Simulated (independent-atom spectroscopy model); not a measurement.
# X-ray reflectivity of SiO₂ / HfN / Pt / GaAs

Simulated: specular X-ray reflectivity by Parratt recursion with Névot-Croce roughness and Henke factors; no beam divergence or background; θ is the grazing angle of incidence, not 2θ. Photon energy 10000 eV; layers from the top.

```
layer  density (g/cm³)  thickness (nm)  roughness of its top (nm)
 SiO₂             2.19            24.4                       0.41
  HfN            13.19              11                       0.62
   Pt            20.91            30.3                        0.6
 GaAs             5.32       substrate                       0.64
```

(θ (°), log₁₀ R): (0.060, 0.00), (0.070, 0.00), (0.080, 0.00), (0.090, 0.00), (0.100, -0.01), (0.110, -0.01), (0.120, -0.01), (0.130, -0.01), (0.140, -0.01), (0.150, -0.01), (0.160, -0.02), (0.170, -0.02), (0.180, -0.03), (0.190, -0.06), (0.200, -0.11), (0.210, -0.18), (0.220, -0.17), (0.230, -0.13), (0.240, -0.10), (0.250, -0.10), (0.260, -0.11), (0.270, -0.13), (0.280, -0.17), (0.290, -0.21), (0.300, -0.25), (0.310, -0.27), (0.320, -0.27), (0.330, -0.27), (0.340, -0.28), (0.350, -0.31), (0.360, -0.36), (0.370, -0.46), (0.380, -0.61), (0.390, -0.85), (0.400, -1.19), (0.410, -1.70), (0.420, -2.36), (0.430, -1.74), (0.440, -1.18), (0.450, -0.89)

The reflectivity stays below one half from 0.35° on. Away from its ends the grid shows 2 minima deeper than 0.02 in log₁₀ R, and log₁₀ R is -0.9 at 0.45°.
